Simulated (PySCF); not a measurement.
A molecule has these computed properties:

highest occupied level (PBE0/def2-TZVP, PySCF; gas phase, geometry B3LYP-D3(BJ)/def2-SVP): -6.73 eV
dipole moment (PBE0/def2-TZVP, PySCF; gas phase, geometry B3LYP-D3(BJ)/def2-SVP): 1.85 D
mean static polarisability (PBE/def2-TZVP, PySCF; gas phase, geometry B3LYP-D3(BJ)/def2-SVP): 55.7 bohr³
orbital gap (PBE/def2-TZVP, PySCF; gas phase, geometry B3LYP-D3(BJ)/def2-SVP): 3.37 eV
orbital gap (PBE0/def2-TZVP, PySCF; gas phase, geometry B3LYP-D3(BJ)/def2-SVP): 5.37 eV
highest occupied level (PBE/def2-TZVP, PySCF; gas phase, geometry B3LYP-D3(BJ)/def2-SVP): -5.69 eV
dipole moment (PBE/def2-TZVP, PySCF; gas phase, geometry B3LYP-D3(BJ)/def2-SVP): 1.72 D
mean static polarisability (PBE0/def2-TZVP, PySCF; gas phase, geometry B3LYP-D3(BJ)/def2-SVP): 54.4 bohr³

**Question.** To which candidate do these values belong?
A) CBr2F2 (SMILES FC(F)(Br)Br)
B) C6H6O (SMILES C1=C[C@H]2C=C[C@@H]1O2)
C) C4H2ClF3 (SMILES FC(F)(F)C=C=CCl)
D) C5H5F (SMILES FC1C=CC=C1)

**Answer.** D, C5H5F (SMILES FC1C=CC=C1). The others differ: C4H2ClF3 (SMILES FC(F)(F)C=C=CCl) has orbital gap 4.28 eV (PBE/def2-TZVP, PySCF; gas phase, geometry PBE0-D3(BJ)/def2-SVP) and highest occupied level -6.69 eV (PBE/def2-TZVP, PySCF; gas phase, geometry PBE0-D3(BJ)/def2-SVP); C6H6O (SMILES C1=C[C@H]2C=C[C@@H]1O2) has mean static polarisability 65.0 bohr³ (PBE/def2-TZVP, PySCF; gas phase, geometry PBE-D3(BJ)/def2-SVP) and mean static polarisability 63.4 bohr³ (PBE0/def2-TZVP, PySCF; gas phase, geometry PBE-D3(BJ)/def2-SVP); CBr2F2 (SMILES FC(F)(Br)Br) has dipole moment 0.24 D (PBE/def2-TZVP, PySCF; gas phase, geometry PBE0-D3(BJ)/def2-SVP) and orbital gap 4.60 eV (PBE/def2-TZVP, PySCF; gas phase, geometry PBE0-D3(BJ)/def2-SVP).
